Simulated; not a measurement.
**ThS₂, a database entry at a rescaled volume**

```
Th S
1.0
     7.36146    0.00000    0.00000
     0.00000    4.32854    0.00000
     0.00000    0.00000    8.72699
Th S
4 8
Direct
  0.24745 0.25000 0.11982
  0.25255 0.75000 0.61982
  0.74745 0.25000 0.38018
  0.75255 0.75000 0.88018
  0.85970 0.25000 0.06980
  0.64030 0.75000 0.56980
  0.35970 0.25000 0.43020
  0.14030 0.75000 0.93020
  0.97030 0.25000 0.66620
  0.52970 0.75000 0.16620
  0.47030 0.25000 0.83380
  0.02970 0.75000 0.33380
```

Level: r2SCAN, no spin polarisation; 500 eV; 4×6×3 Γ-centred mesh; gaussian occupations (width 0.2765 eV); the program, fixed geometry.

(1) Is the cell too large or too small?

(2) Is there a gap, and of what kind?

(3) Is it stable against the elements?

(4) Give the Bader charges.

Origin: a database entry at a rescaled volume. Caveats: no spin-orbit coupling, which can shift this gap by tenths of an eV; wide smearing.

## Answers

(1) The pressure is -2.7 GPa (compression positive), so with the atoms held at these fractions the cell would first shrink.

(2) The gap is 1.35 eV, direct at the points sampled. A semilocal functional usually gives too small a gap.

(3) -2.29 eV an atom against the elements' usual phases (free molecules for gases, crystals otherwise, with no correction for O₂ or N₂), so it is bound against them; other compounds may still compete. Relaxing would lower it.

(4) Bader charges in e: Th +2.40, S -1.23 to -1.18. In the mean Th gives up most and S takes most.

Time and hardware: the run behind this (12 atoms in its input) needed 2.6 min of wall time on one thread (processor not recorded). The program was a development build.
